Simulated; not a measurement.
FeTe₂:
```
CELL_PARAMETERS angstrom
      5.25723     0.00000     0.00000
      0.00000     6.25708     0.00000
      0.00000     0.00000     3.89566
ATOMIC_POSITIONS crystal
  Fe 0.00000 0.00000 0.00000
  Fe 0.50000 0.50000 0.50000
  Te 0.22756 0.36142 0.00000
  Te 0.77244 0.63858 0.00000
  Te 0.72756 0.13858 0.50000
  Te 0.27244 0.86142 0.50000
```

Relaxed with PBE. Special points in fractions of this cell's reciprocal vectors: Γ (0.000, 0.000, 0.000); X (0.500, 0.000, 0.000); S (0.500, 0.500, 0.000); Y (0.000, 0.500, 0.000); Z (0.000, 0.000, 0.500); U (0.500, 0.000, 0.500); R (0.500, 0.500, 0.500); T (0.000, 0.500, 0.500).

Question: List the band energies nearest the valence-band maximum at these points for PBE (plane waves, PAW).

Answer: In eV from the valence-band maximum; about four levels below and three above (degenerate sets whole), none deeper than 8.9 eV; points with the same levels are listed once.

| k | below | above |
|---|---|---|
| Γ | -1.03 -0.92 -0.58 -0.28 | 0.40 1.22 2.31 |
| X | -0.90 -0.90 -0.42 -0.42 | 1.08 1.08 1.69 1.69 |
| S | -1.08 -1.08 -1.03 -1.03 | 0.50 0.50 1.60 1.60 |
| Y | -0.93 -0.93 -0.60 -0.60 | 0.42 0.42 2.02 2.02 |
| Z | -0.90 -0.90 -0.84 -0.84 | 0.68 0.68 0.96 0.96 |
| U | -0.81 -0.81 -0.76 -0.76 | 0.47 0.47 1.27 1.27 |
| R | -0.81 -0.81 -0.73 -0.73 | 0.81 0.81 1.33 1.33 |
| T | -1.40 -1.40 -0.82 -0.82 | 0.07 0.07 1.29 1.29 |

Space group Pnnm. The workflow started from a Materials Project entry (that database holds measured and hypothetical structures alike); the Crystallography Open Database files this formula in space group No. 58, but the cells were not matched. Whether it is the stable phase at ambient conditions was not checked. The cell was relaxed with PBE under the symmetry of its start; its stability against distortions is not shown here. No spin polarisation was allowed. Scalar-relativistic: spin–orbit coupling is off unless named, which matters more the heavier the elements.

Potentials: the later of the program's two PAW sets.
